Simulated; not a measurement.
BeSe (zinc blende, F-43m) at seven volumes, the unnamed program at the LDA level (PAW), scaled uniformly. One row is withheld.

```json
[
 {"V (Å³/atom)": "14.924", "P (GPa)": "9.50"},
 {"V (Å³/atom)": "15.416", "P (GPa)": "5.85"},
 {"V (Å³/atom)": "15.908", "P (GPa)": "2.71"},
 {"V (Å³/atom)": "16.400", "P (GPa)": "0.00"},
 {"V (Å³/atom)": "16.892", "P (GPa)": "?"},
 {"V (Å³/atom)": "17.384", "P (GPa)": "-4.37"},
 {"V (Å³/atom)": "17.876", "P (GPa)": "-6.12"}
]
```

Question: Fit the shown pressures and predict the withheld one.

Answer: P = (3/2)B₀(x^(7/2) − x^(5/2))[1 + (3/4)(B′ − 4)(x − 1)] with x = (V₀/V)^(2/3). Least squares on the six rows gives V₀ = 16.400 Å³/atom, B₀ = 83.9 GPa, B′ = 3.88. At V = 16.892, x = 0.9805 and P = -2.34 GPa. The run itself gave -2.35 GPa.

Symmetry was held in the LDA relaxation; phonons on a q-mesh show no instability.

Potentials: the earlier of the program's two PAW sets. The files were generated under PBE; for other functionals the program regenerates the frozen cores, and for LDA and PBEsol the local potential too.
